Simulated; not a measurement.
C started in the widest void in cubic perovskite SrTiO3, 41 atoms, charge 0

These are results of DFT, HSE06, PAW, plane waves in the unnamed code, not measurements.

Input file:

```yaml
crystal:
  lattice:
    - [7.782821, 0.000000, 0.000000]
    - [0.000000, 7.782821, 0.000000]
    - [0.000000, 0.000000, 7.782821]
  atoms:
    - { symbol: Sr, position: [0.002201, 0.003312, 0.997990] }
    - { symbol: Sr, position: [0.998411, 0.001550, 0.490007] }
    - { symbol: Sr, position: [0.000149, 0.496951, 0.999243] }
    - { symbol: Sr, position: [0.997955, 0.505511, 0.493579] }
    - { symbol: Sr, position: [0.497046, 0.026086, 0.009436] }
    - { symbol: Sr, position: [0.501164, 0.005272, 0.488480] }
    - { symbol: Sr, position: [0.498805, 0.481379, 0.013710] }
    - { symbol: Sr, position: [0.504647, 0.494044, 0.473836] }
    - { symbol: Ti, position: [0.246542, 0.251263, 0.249325] }
    - { symbol: Ti, position: [0.252015, 0.257511, 0.745238] }
    - { symbol: Ti, position: [0.250688, 0.752666, 0.247476] }
    - { symbol: Ti, position: [0.232419, 0.756247, 0.751766] }
    - { symbol: Ti, position: [0.754960, 0.250688, 0.247069] }
    - { symbol: Ti, position: [0.753252, 0.251907, 0.745816] }
    - { symbol: Ti, position: [0.753771, 0.752654, 0.240565] }
    - { symbol: Ti, position: [0.757897, 0.753796, 0.746089] }
    - { symbol: O, position: [0.259623, 0.251862, 0.993106] }
    - { symbol: O, position: [0.235807, 0.245177, 0.491767] }
    - { symbol: O, position: [0.212086, 0.743399, 0.991972] }
    - { symbol: O, position: [0.273179, 0.757225, 0.486979] }
    - { symbol: O, position: [0.735579, 0.248306, 0.991831] }
    - { symbol: O, position: [0.759508, 0.252727, 0.491067] }
    - { symbol: O, position: [0.806030, 0.749941, 0.995279] }
    - { symbol: O, position: [0.738503, 0.752145, 0.481823] }
    - { symbol: O, position: [0.999338, 0.256196, 0.231060] }
    - { symbol: O, position: [0.996010, 0.224499, 0.753102] }
    - { symbol: O, position: [0.004957, 0.743029, 0.269848] }
    - { symbol: O, position: [0.999360, 0.764285, 0.701338] }
    - { symbol: O, position: [0.499035, 0.243278, 0.253871] }
    - { symbol: O, position: [0.496351, 0.269194, 0.730659] }
    - { symbol: O, position: [0.501810, 0.755679, 0.212772] }
    - { symbol: O, position: [0.520173, 0.765524, 0.857599] }
    - { symbol: O, position: [0.244000, 0.001842, 0.236030] }
    - { symbol: O, position: [0.270446, 0.995374, 0.744621] }
    - { symbol: O, position: [0.258740, 0.497651, 0.244204] }
    - { symbol: O, position: [0.217081, 0.494634, 0.742227] }
    - { symbol: O, position: [0.756932, 0.002806, 0.239117] }
    - { symbol: O, position: [0.726604, 0.998530, 0.734866] }
    - { symbol: O, position: [0.742867, 0.497592, 0.237410] }
    - { symbol: O, position: [0.766833, 0.499062, 0.746689] }
    - { symbol: C, position: [0.495472, 0.696019, 0.715224] }
  symmetry: { detect: false }
kpoints:
  mp_grid: { grid: [1, 1, 1], shift: [0.25, 0.25, 0.25] }
hamiltonian:
  xc: hse06
scf:
  occupations: { method: fermi_dirac, width: 0.01 }
output:
  forces: true
  eigenvalues: true
  populations: true
  eigenstates: { kpoints: [[0.25, 0.25, 0.25]], e_range: [-6.0, 6.0], localisation: true }
```

Started with:

```sh
dft run in.yaml --threads 4 --pin off --max-ram 42750MiB --runs-dir r --events-out ev --progress --plain --backend cuda --devices 0, --max-vram 37GiB
```

The program printed, less machine lines and repeats, with […] for rows cut from tables:

```
Pseudopotentials: kind: paw
Functional definition: HSE06
  parameter a = 0.25
  parameter omega = 0.11/bohr
  exchange = pbe_x - a*pbe_x_sr(omega) + a*exact_x_sr(omega)
  correlation = pbe_c
Crystal: 41 atoms, lattice volume = 471.423 Å³
Basis set: ecut = 420 eV, 9171 PW (Γ), exchange–correlation on 108×108×108 points (8 copies of the dense FFT grid, shifted against one another)
Bands: 203, of which v1, the nominal top of the filled ones, is band 162 counted from 1 (161 counted from 0)
Symmetry: 1 space group operations
k-points: 1
Non-local potential: Sr, projectors of the file, l = 0: 3, l = 1: 2, l = 2: 2
Non-local potential: Ti, projectors of the file, l = 0: 3, l = 1: 2, l = 2: 3, l = 3: 1
Non-local potential: O, projectors of the file, l = 0: 2, l = 1: 2, l = 2: 1
Non-local potential: C, projectors of the file, l = 0: 2, l = 1: 2, l = 2: 1
PAW form: soft (Blöchl's): semilocal exchange-correlation on the pseudo side does not see the compensation charge
PAW frozen core: Sr, regenerated for the run's functional, and the local potential with it (the file was generated under x = pbe(κ = 0.804, μ = 0.2195149727645171), c = pbe(β = 0.06672455060314922))
PAW frozen core: Ti, regenerated for the run's functional, and the local potential with it (the file was generated under x = pbe(κ = 0.804, μ = 0.2195149727645171), c = pbe(β = 0.06672455060314922))
PAW frozen core: O, regenerated for the run's functional, and the local potential with it (the file was generated under x = pbe(κ = 0.804, μ = 0.2195149727645171), c = pbe(β = 0.06672455060314922))
PAW frozen core: C, regenerated for the run's functional, and the local potential with it (the file was generated under x = pbe(κ = 0.804, μ = 0.2195149727645171), c = pbe(β = 0.06672455060314922))
PAW one-centre angular grid: Sr, 110 points (default); XC on 64 Gauss nodes
PAW one-centre angular grid: Ti, 590 points (default); XC on 64 Gauss nodes
PAW one-centre angular grid: O, 110 points (default); XC on 96 Gauss nodes
PAW one-centre angular grid: C, 110 points (default); XC on 64 Gauss nodes
Initial density: superposition of atomic densities (neutral atoms: chi_scale 0, normalization atom), corrected by the library's trained network
Initial wavefunctions: pseudopotential atomic-orbital guess
Functional: x = pbe(κ = 0.804, μ = 0.2195149727645171), c = pbe(β = 0.06672455060314922), warm-up for x = pbe(κ = 0.804, μ = 0.2195149727645171) + 0.25 (exact − pbe) at short range (hse, ω = 0.20786987370883472 Å⁻¹), c = pbe(β = 0.06672455060314922); HSE06 as pw.x's `hse` composes it (authors' and Libxc's form: `xc: wpbeh`)
SCF iter   1: F=—  HF=-62280.553076 eV  |F-HF|=—  |Δ(HF+E_count)|=         —  Δρ=9.47e-3  dr2=5.03e-1  ethr=1.77e-3  ⟨swp⟩=20.0  Hψ=951  notcnv=2
preconditioner: auto → none  [insulator: Δε(μ)=1.003 eV  Ē_g=12.297 eV  σ=0.010 eV  W_gap=1.00  n_scr=146 (ndim 8)  ℏωp=26.7 eV  f_vac=0.000  D(μ)=0.00/eV (n_scr^D=0)]
SCF iter   2: F=—  HF=-62280.475143 eV  |F-HF|=—  |Δ(HF+E_count)|=   7.79e-2  Δρ=4.56e-3  dr2=9.54e-2  ethr=1.55e-4  ⟨swp⟩=9.0  Hψ=490  notcnv=0  defer=3
iter 3 solved again at ethr=1.88e-6 eV; its pass at ethr=2.94e-5 eV (dr2=6.08e-3 eV) is discarded
SCF iter   3: F=—  HF=-62280.462411 eV  |F-HF|=—  |Δ(HF+E_count)|=   1.27e-2  Δρ=1.05e-3  dr2=5.96e-3  ethr=1.88e-6  ⟨swp⟩=7.0  Hψ=1002  notcnv=0  defer=3
SCF iter   4: F=—  HF=-62280.461331 eV  |F-HF|=—  |Δ(HF+E_count)|=   1.08e-3  Δρ=3.15e-4  dr2=5.86e-4  ethr=1.84e-6  ⟨swp⟩=7.0  Hψ=572  notcnv=0  defer=3
SCF iter   5: F=-62280.461180 eV  HF=-62280.461208 eV  |F-HF|=2.86e-5  |Δ(HF+E_count)|=   1.22e-4  Δρ=1.00e-4  dr2=4.33e-5  ethr=1.81e-7  ⟨swp⟩=5.0  Hψ=450  notcnv=0  defer=3
SCF 1 stopped early in 5 iterations: F = -62280.461180 eV  dr2 = 4.33e-5
  greatest PAW one-centre occupation: 0.999 electrons in one spin orbital (limit 2), on the Ti atom at site 8 (counted from 0), in its partial waves of l = 0
Initial density: handed on by an earlier stage of this run
Initial wavefunctions: those handed on with the density
Functional: x = pbe(κ = 0.804, μ = 0.2195149727645171) + 0.25 (exact − pbe) at short range (hse, ω = 0.20786987370883472 Å⁻¹), c = pbe(β = 0.06672455060314922); HSE06 as pw.x's `hse` composes it (authors' and Libxc's form: `xc: wpbeh`)
Exchange kernel: α = 0.2500, screened, ω = 0.2079 Å⁻¹, Wigner–Seitz truncation, v(0) = 760.8953 eV·Å³, q-mesh 1×1×1, nearest image of the exchange supercell L = 7.78 Å, pair-density grid 40×40×40, without the augmentation charges, whose exchange is taken in its separable form (sized by the pseudopotential files, 54×54×54 at the most)
Frozen-core exchange: fock
SCF iter   1: F=—  HF=-62295.465956 eV  |F-HF|=—  |Δ(HF+E_count)|=         —  Δρ=2.69e-2  dr2=5.02e0  ethr=1.34e-7  ⟨swp⟩=14.0  Hψ=1290  notcnv=0
preconditioner: auto → none  [insulator: Δε(μ)=1.935 eV  Ē_g=15.180 eV  σ=0.010 eV  W_gap=1.00  n_scr=146 (ndim 8)  ℏωp=26.7 eV  f_vac=0.000  D(μ)=0.00/eV (n_scr^D=0)]
SCF iter   2: F=—  HF=-62294.970386 eV  |F-HF|=—  |Δ(HF+E_count)|=   4.96e-1  Δρ=2.81e-2  dr2=4.02e0  ethr=1.34e-7  ⟨swp⟩=11.0  Hψ=1281  notcnv=0
SCF iter   3: F=—  HF=-62294.155675 eV  |F-HF|=—  |Δ(HF+E_count)|=   8.15e-1  Δρ=4.11e-3  dr2=1.02e-1  ethr=1.34e-7  ⟨swp⟩=10.0  Hψ=1118  notcnv=0
SCF iter   4: F=—  HF=-62294.368992 eV  |F-HF|=—  |Δ(HF+E_count)|=   2.13e-1  Δρ=3.13e-3  dr2=6.06e-2  ethr=1.34e-7  ⟨swp⟩=6.0  Hψ=919  notcnv=0
SCF iter   5: F=—  HF=-62294.355184 eV  |F-HF|=—  |Δ(HF+E_count)|=   1.38e-2  Δρ=1.11e-3  dr2=6.14e-3  ethr=1.34e-7  ⟨swp⟩=6.0  Hψ=912  notcnv=0
SCF iter   6: F=—  HF=-62294.357062 eV  |F-HF|=—  |Δ(HF+E_count)|=   1.88e-3  Δρ=7.39e-4  dr2=1.56e-3  ethr=1.34e-7  ⟨swp⟩=5.0  Hψ=734  notcnv=0
SCF iter   7: F=—  HF=-62294.356710 eV  |F-HF|=—  |Δ(HF+E_count)|=   3.53e-4  Δρ=2.60e-4  dr2=3.24e-4  ethr=1.34e-7  ⟨swp⟩=4.0  Hψ=511  notcnv=0
SCF iter   8: F=—  HF=-62294.356671 eV  |F-HF|=—  |Δ(HF+E_count)|=   3.85e-5  Δρ=9.08e-5  dr2=1.48e-4  ethr=7.29e-8  ⟨swp⟩=3.0  Hψ=415  notcnv=0
SCF iter   9: F=—  HF=-62294.357056 eV  |F-HF|=—  |Δ(HF+E_count)|=   3.84e-4  Δρ=2.08e-4  dr2=2.69e-4  ethr=1.90e-8  ⟨swp⟩=5.0  Hψ=578  notcnv=0
SCF iter  10: F=-62294.356996 eV  HF=-62294.357001 eV  |F-HF|=5.42e-6  |Δ(HF+E_count)|=   5.45e-5  Δρ=5.77e-5  dr2=1.79e-5  ethr=1.90e-8  ⟨swp⟩=4.0  Hψ=468  notcnv=0
SCF 2 stopped early in 10 iterations: F = -62294.356996 eV  dr2 = 1.79e-5
  Residual-converged pass: ⟨swp⟩=4.0  Hψ=625  notcnv=0  max |occ|·‖R‖ = 4.9e-6 eV (tolerance 6.7e-6 eV)  dr2=1.79e-5  dr2_onsite=1.43e-6  max |Δocc| = 0.0e0
  greatest PAW one-centre occupation: 1.000 electrons in one spin orbital (limit 2), on the Ti atom at site 8 (counted from 0), in its partial waves of l = 0
hybrid outer 1: dexx = +2.460e-1 eV, tail = 3.25e-4 eV
SCF iter   1: F=—  HF=-62294.351981 eV  |F-HF|=—  |Δ(HF+E_count)|=         —  Δρ=7.39e-5  dr2=1.79e-5  ethr=5.01e-7  ⟨swp⟩=6.0  Hψ=483  notcnv=0
preconditioner: auto → none  [insulator: Δε(μ)=2.069 eV  Ē_g=14.565 eV  σ=0.010 eV  W_gap=1.00  n_scr=146 (ndim 8)  ℏωp=26.7 eV  f_vac=0.000  D(μ)=0.00/eV (n_scr^D=0)]
SCF iter   2: F=—  HF=-62294.351979 eV  |F-HF|=—  |Δ(HF+E_count)|=   2.35e-6  Δρ=2.70e-5  dr2=5.12e-6  ethr=4.48e-9  ⟨swp⟩=3.0  Hψ=441  notcnv=0
SCF iter   3: F=—  HF=-62294.351987 eV  |F-HF|=—  |Δ(HF+E_count)|=   8.36e-6  Δρ=1.98e-5  dr2=2.25e-6  ethr=6.46e-10  ⟨swp⟩=6.0  Hψ=561  notcnv=0
SCF iter   4: F=—  HF=-62294.351987 eV  |F-HF|=—  |Δ(HF+E_count)|=   2.24e-8  Δρ=1.13e-5  dr2=7.99e-7  ethr=6.27e-10  ⟨swp⟩=6.0  Hψ=489  notcnv=0
SCF iter   5: F=—  HF=-62294.351987 eV  |F-HF|=—  |Δ(HF+E_count)|=   4.54e-8  Δρ=5.97e-6  dr2=9.45e-8  ethr=2.29e-10  ⟨swp⟩=7.0  Hψ=451  notcnv=0
SCF iter   6: F=—  HF=-62294.351987 eV  |F-HF|=—  |Δ(HF+E_count)|=   5.67e-9  Δρ=2.95e-6  dr2=4.39e-8  ethr=2.53e-11  ⟨swp⟩=8.0  Hψ=538  notcnv=0
SCF iter   7: F=-62294.351987 eV  HF=-62294.351987 eV  |F-HF|=2.45e-8  |Δ(HF+E_count)|=   3.80e-9  Δρ=2.09e-6  dr2=2.73e-8  ethr=1.31e-11  ⟨swp⟩=8.0  Hψ=503  notcnv=0
SCF 3 converged in 7 iterations: F = -62294.351987 eV  dr2 = 2.73e-8
  Residual-converged pass: ⟨swp⟩=3.0  Hψ=430  notcnv=0  max |occ|·‖R‖ = 1.5e-6 eV (tolerance 2.0e-6 eV)  dr2=2.76e-8  dr2_onsite=1.46e-9  max |Δocc| = 0.0e0
hybrid outer 2: dexx = +1.091e-5 eV, tail = 1.13e-7 eV, Δε = 2.52e-3 eV (about 5.13e-5 eV left of the loop's levels), ΔF = 1.48e-2 eV/Å (tail 1.25e-3)
SCF iter   1: F=—  HF=-62294.351987 eV  |F-HF|=—  |Δ(HF+E_count)|=         —  Δρ=2.79e-6  dr2=3.91e-8  ethr=1.74e-10  ⟨swp⟩=11.0  Hψ=513  notcnv=0
SCF iter   2: F=—  HF=-62294.351987 eV  |F-HF|=—  |Δ(HF+E_count)|=   1.01e-9  Δρ=2.35e-6  dr2=4.43e-8  ethr=1.19e-11  ⟨swp⟩=7.0  Hψ=515  notcnv=0
SCF iter   3: F=-62294.351987 eV  HF=-62294.351987 eV  |F-HF|=1.08e-9  |Δ(HF+E_count)|=   7.52e-9  Δρ=6.35e-7  dr2=1.36e-9  ethr=1.19e-11  ⟨swp⟩=6.0  Hψ=400  notcnv=0  defer=3
SCF 4 converged in 3 iterations: F = -62294.351987 eV  dr2 = 1.36e-9
  Residual-converged pass: ⟨swp⟩=3.0  Hψ=423  notcnv=0  max |occ|·‖R‖ = 1.4e-6 eV (tolerance 2.1e-6 eV)  dr2=1.27e-9  dr2_onsite=1.79e-10  max |Δocc| = 0.0e0
hybrid outer 3: dexx = +4.829e-9 eV, tail = 3.11e-9 eV, Δε = 7.08e-5 eV (about 1.49e-5 eV left of the loop's levels), ΔF = 1.87e-4 eV/Å (tail 1.55e-4)
NSCF: frozen V_eff on 1 k-points
hybrid SCF converged: 3 outer / 20 inner (+5 warm-up), last move |dexx| = 4.83e-9 eV, tail = 3.11e-9 eV
Stability not checked: this state was not tested for a lower state beside it, because the functional holds exact exchange (a hybrid, or Hartree-Fock), whose exchange loop this test does not read (fock_operator; see scf.lower_state_search)
Free energy (F): -62294.351987 eV
Harris-Foulkes:  -62294.351987 eV  (|F-HF|=1.08e-9)
Internal energy: -62294.351987 eV  (E = F + TS)
E sigma→0 (E₀):  -62294.351987 eV
Fermi energy:    11.886564 eV
--- Per-component energies (eV) ---
  E_band       = -2213.560489
  E_kinetic    = 8522.034994
  E_local      = -18801.268119  (includes V_loc(G=0)·N_el)
  E_nonlocal   = 2764.186136
  E_hartree    = 6558.896958
  E_xc         = -3230.871487
  E_vxc        = -3705.019242  (∫ρ·V_xc dr)
  E_exx        = -985.178048  (= α·E_x^exact, valence–valence)
  E_paw        = -33634.446134  (= ΣΔE_a)
  E_vpaw       = -2140.991784  (= ΣTr[D̂ρ^β])
  E_aug_tail   = 0.059582  (compensation charges beyond the density's cutoff)
  E_ewald      = -23482.757187
  E_core_change = -5.008681  (= ΣΔE_core)
  E_smearing   = -0.000000  (= −TS)
  E_closure    = -0.000002  (closes the sum)
  Σ components = -62294.351987   (vs F -62294.351987, Δ=7.28e-12)
--- Forces (eV/Å), atoms counted from 1 ---
  atom   1  Sr    -0.02246786    -0.00964721    -0.00532799
  atom   2  Sr    -0.00245976    -0.02377533     0.00153986
  atom   3  Sr    -0.02350783     0.01551904    -0.02559727
  atom   4  Sr    -0.00496717     0.01424885     0.00786928
  atom   5  Sr     0.01668098    -0.03895473    -0.02272005
  atom   6  Sr     0.00504537     0.00068323    -0.01512890
  atom   7  Sr     0.01453042     0.00922434     0.01824652
  atom   8  Sr     0.01013498    -0.02285316    -0.03692847
  atom   9  Ti    -0.03608926    -0.00784341     0.02821270
  atom  10  Ti    -0.05552330     0.07587185    -0.01985298
  atom  11  Ti    -0.10266484     0.00757931     0.17901847
  atom  12  Ti    -0.12927760    -0.07581434    -0.08200046
  atom  13  Ti     0.02854596    -0.01670334     0.01097728
  atom  14  Ti     0.07516886     0.05710344     0.01160837
  atom  15  Ti     0.07278677     0.01346672     0.06720359
  atom  16  Ti    -0.32539553    -0.13487868     0.06992421
  atom  17  O     -0.01408665     0.01976679    -0.04088549
  atom  18  O      0.05045109     0.02567413    -0.06504568
  atom  19  O      0.05744392     0.03225392    -0.08525176
  atom  20  O     -0.07049785     0.01001563    -0.29920624
  atom  21  O      0.05041991     0.00495785    -0.01479538
  atom  22  O     -0.01444783     0.00420437    -0.08993945
  atom  23  O     -0.04889083     0.02472546     0.11652374
  atom  24  O      0.04958522     0.01301407    -0.27762284
  atom  25  O     -0.01131256    -0.00943184     0.05539056
  atom  26  O     -0.04693251     0.04823935    -0.01011659
  atom  27  O      0.04627080     0.02641955    -0.06100259
  atom  28  O      0.08456456     0.02382030     0.14238817
  atom  29  O     -0.00908389     0.03840751    -0.00591300
  atom  30  O     -0.10101152     0.00584111     0.04266826
  atom  31  O      0.02467739    -0.01058220     0.06966683
  atom  32  O      0.07067705    -0.37167441    -0.72804522
  atom  33  O      0.02692808     0.02876747     0.02797350
  atom  34  O     -0.02829207    -0.05456280     0.04453383
  atom  35  O     -0.01111079    -0.06377881     0.02210465
  atom  36  O      0.08255244    -0.18021336     0.03568392
  atom  37  O     -0.01528482     0.05992742     0.02231748
  atom  38  O      0.05737084     0.09303702     0.02877205
  atom  39  O      0.01694904    -0.06901807     0.02346541
  atom  40  O      0.02839660    -0.20714366     0.03591322
  atom  41  C      0.20410233     0.64411473     0.82344218
  max |Σ_I F_I| component: 6.37e-5 eV/Å
--- Band table (eV) ---
  k-point 0: bands = ["-51.4164", "-51.4075", "-51.3501", "-51.3076", "-51.1487", "-51.0901", "-50.8407", "-50.6671", "-26.1399", "-26.1080", "-26.1003", "-26.0963", "-26.0895", "-26.0779", "-26.0214", "-26.0156", "-25.9902", "-25.9808", "-25.9720", "-25.9496", "-25.8400", "-25.8155", "-25.8112", "-25.7895", "-25.7472", "-25.7238", "-25.6532", "-25.5829", "-25.4993", "-25.4874", "-25.4559", "-25.2 …
--- Löwdin populations: 41 sites ---
  site symbol       q [e]
     0     Sr      8.2577
     1     Sr      8.2562
     2     Sr      8.2579
     3     Sr      8.2564
     4     Sr      8.2591
     5     Sr      8.2591
     6     Sr      8.2607
     7     Sr      8.2512
     8     Ti     10.6421
     9     Ti     10.6199
    10     Ti     10.6287
    11     Ti     10.7053
    12     Ti     10.6441
    13     Ti     10.6148
    14     Ti     10.6280
    15     Ti     10.7321
    16      O      6.9663
    17      O      6.9171
    18      O      6.9242
    19      O      6.9107
    20      O      6.9549
    21      O      6.9291
    22      O      6.9586
    23      O      6.9215
    24      O      6.9136
    25      O      6.9326
    26      O      6.9306
    27      O      6.8654
    28      O      7.0014
    29      O      6.9337
    30      O      6.9585
    31      O      6.3935
    32      O      6.9413
    33      O      6.9358
    34      O      6.9512
    35      O      6.9026
    36      O      6.9349
    37      O      6.9389
    38      O      6.9575
    39      O      6.9160
    40      C      4.2819
  spilling = 0.007886 (of n_electrons = 324.000000)
```

Total energies depend on the potentials used, so only differences within one code and one set of settings carry meaning.

The atoms are those of an earlier PBEsol relaxation. One k point and one spin start were run, so the state needn't be the lowest, and an added charge can sit in a band of the host.

Time: 13 s of wall time on one NVIDIA H100 with 4 processor threads, on a host shared with other runs; peak host memory 1.9 GiB.
